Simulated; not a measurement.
Crystals of one structure type (rock salt) and one family of elements, relaxed and computed with LDA in a plane-wave PAW code.

```json
[
 {"crystal": "BaO", "gap (eV)": "1.68", "ε∞": "4.28"},
 {"crystal": "CaSe", "gap (eV)": "1.71", "ε∞": "6.02"},
 {"crystal": "BaS", "gap (eV)": "1.91", "ε∞": "5.13"},
 {"crystal": "CaS", "gap (eV)": "1.97", "ε∞": "?"},
 {"crystal": "SrO", "gap (eV)": "3.12", "ε∞": "3.87"},
 {"crystal": "CaO", "gap (eV)": "3.45", "ε∞": "3.88"},
 {"crystal": "MgO", "gap (eV)": "5.03", "ε∞": "3.18"}
]
```

Question: Fit a straight line to ln ε∞ against ln E_g and predict the withheld value.

Answer: Least squares on the 6 shown rows: ln ε∞ = -0.44 × ln E_g + (1.876), with a scatter of 10 %. For CaS this gives 4.84. The run itself gave 5.40, above the line by slightly more than the scatter.

All cells were relaxed under the symmetry of their starts (and spin orders); stability against distortions was not tested throughout. Spin–orbit coupling is left out wherever it is not named.

Potentials: the later of the program's two PAW sets.
